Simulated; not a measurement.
An input:

Input:
```yaml
crystal:
  lattice:
    - [-4.060484727, 4.060484727, 4.060484727]
    - [4.060484727, -4.060484727, 4.060484727]
    - [4.060484727, 4.060484727, -4.060484727]
  atoms:
    - { symbol: K, position: [0.0259566612, 0.5, 0.0] }
    - { symbol: K, position: [0.0, 0.0259566612, 0.5] }
    - { symbol: K, position: [0.4740433388, 0.4740433388, 0.4740433388] }
    - { symbol: K, position: [0.5, 0.0, 0.0259566612] }
    - { symbol: Sn, position: [0.9980255813, 0.9980255813, 0.9980255813] }
    - { symbol: Sn, position: [0.5, 0.0, 0.5019744187] }
    - { symbol: Sn, position: [0.5019744187, 0.5, 0.0] }
    - { symbol: Sn, position: [0.0, 0.5019744187, 0.5] }
    - { symbol: O, position: [0.9740879709, 0.25, 0.2240879709] }
    - { symbol: O, position: [0.5259120291, 0.75, 0.2759120291] }
    - { symbol: O, position: [0.2240879709, 0.9740879709, 0.25] }
    - { symbol: O, position: [0.2759120291, 0.5259120291, 0.75] }
    - { symbol: O, position: [0.25, 0.2240879709, 0.9740879709] }
    - { symbol: O, position: [0.75, 0.2759120291, 0.5259120291] }
kpoints:
  mp_grid: { grid: [5, 5, 5] }
  band_path:
    path:
      - [[0.0, 0.0, 0.0], [0.5, -0.5, 0.5], [0.0, 0.0, 0.5], [0.0, 0.0, 0.0], [0.25, 0.25, 0.25], [0.5, -0.5, 0.5]]  # Γ-H-N-Γ-P-H
      - [[0.25, 0.25, 0.25], [0.0, 0.0, 0.5]]  # P-N
      - [VBM, CBM]
    npoints: 10
basis: { xc_grid: 2 }
hamiltonian:
  xc: lda
  pseudopotentials: { kind: paw }
scf:
  n_extra_bands: 28
  convergence: { dr2_threshold: 0.0000000001 }
  occupations: { method: fixed }
checkpoint: { write: static.run }
output:
  forces: true
  stress: true
  eigenvalues: true
  cutoff_correction: 700 eV
  dos:
    e_range: [-15.0, 12.0]
    de: 0.05
    nscf_kmesh: { grid: [8, 8, 8] }
    projected: { site_lists: { cell: [K, O, Sn] } }
```

Problem. How many symmetry operations and irreducible k-points will the run report?

Solution. 12 operations, 11 of 125 k-points.

Problem. With a cutoff of 420 eV, how many plane waves at Γ?

Solution. 5281.

It took roughly 5 core-minutes on shared server cores.

Space group I2_13. The workflow started from a Materials Project entry (that database holds measured and hypothetical structures alike); the Crystallography Open Database copy checked does not list it. COD files the formula under space group No. 166, so this cell is another polymorph or a model. Its standing as an ambient phase is unchecked. The cell was relaxed with LDA under the symmetry of its start; whether a distortion lowers the energy is not shown. Spin–orbit coupling is left out wherever it is not named.

Potentials: the later of the program's two PAW sets.

The program is a plane-wave DFT code.
